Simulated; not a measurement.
C:
```cif
data_C12
_chemical_formula_sum 'C12'
_space_group_name_H-M_alt 'R-3m :H'
_space_group_IT_number 166
_space_group_name_Hall '-R 3 2"'
_cell_length_a 2.46475
_cell_length_b 2.46475
_cell_length_c 20.88383
_cell_angle_alpha 90.000
_cell_angle_beta 90.000
_cell_angle_gamma 120.000
loop_
_atom_site_label
_atom_site_type_symbol
_atom_site_symmetry_multiplicity
_atom_site_Wyckoff_symbol
_atom_site_fract_x
_atom_site_fract_y
_atom_site_fract_z
_atom_site_occupancy
C1 C 6 c 0.00000 0.00000 0.08097 1
C2 C 6 c 0.00000 0.00000 0.25234 1
```
(The calculation used a cell of 4 atoms; values per cell refer to that cell.)

Relaxed with PBE+D3(BJ).

**Question.** Which orbitals make up the states near the Fermi level in PBE+D3(BJ) in a plane-wave PAW code?

**Answer.** Within 0.5 eV of the Fermi level: C 2p 99 %. Projections are on Löwdin-orthogonalised atomic valence shells; empty p or d shells of many metals are not among them.

**Question.** Tabulate the density of states.

**Answer.** States/eV per cell of 4 atoms, in 0.25 eV bins, energy from the Fermi level.

```csv
E (eV),total,C 2p,C 2s
-7.85,1.10,0.98,0.11
-7.60,1.20,1.08,0.11
-7.35,1.29,1.18,0.10
-7.10,1.50,1.39,0.10
-6.85,1.57,1.47,0.09
-6.60,1.92,1.83,0.07
-6.35,2.29,2.20,0.07
-6.10,1.70,1.63,0.06
-5.85,1.46,1.41,0.04
-5.60,1.48,1.42,0.04
-5.35,1.36,1.31,0.04
-5.10,1.29,1.26,0.03
-4.85,1.30,1.27,0.02
-4.60,1.21,1.18,0.02
-4.35,1.18,1.16,0.02
-4.10,1.16,1.14,0.01
-3.85,1.13,1.12,0.01
-3.60,1.12,1.11,0.01
-3.35,1.12,1.12,0.00
-3.10,1.01,1.01,0.00
-2.85,0.82,0.82,0.00
-2.60,0.87,0.86,0.00
-2.35,0.82,0.82,0.00
-2.10,0.81,0.81,0.00
-1.85,0.61,0.61,0.00
-1.60,0.45,0.45,0.00
-1.35,0.35,0.35,0.00
-1.10,0.27,0.27,0.00
-0.85,0.21,0.20,0.00
-0.60,0.14,0.14,0.00
-0.35,0.08,0.08,0.00
-0.10,0.04,0.04,0.00
0.15,0.04,0.04,0.00
0.40,0.08,0.08,0.00
0.65,0.17,0.17,0.00
0.90,0.26,0.25,0.00
1.15,0.44,0.43,0.00
1.40,0.78,0.75,0.00
1.65,0.71,0.69,0.00
1.90,0.81,0.78,0.00
2.15,0.84,0.81,0.00
2.40,0.69,0.66,0.00
2.65,0.60,0.58,0.00
2.90,0.55,0.53,0.00
3.15,0.52,0.50,0.00
3.40,0.49,0.47,0.00
3.65,0.46,0.44,0.00
3.90,0.44,0.42,0.00
4.15,0.48,0.41,0.00
4.40,0.50,0.39,0.00
4.65,0.51,0.38,0.00
```

The first step of the workflow began from a Materials Project structure, measured or hypothetical; the Crystallography Open Database files this formula in space group No. 166, but the cells were not matched. It is not the phase usual at ambient conditions (space group No. 194, 227). Symmetry was held in the PBE+D3(BJ) relaxation; whether a distortion lowers the energy is not shown.

Potentials: the later of the program's two PAW sets.
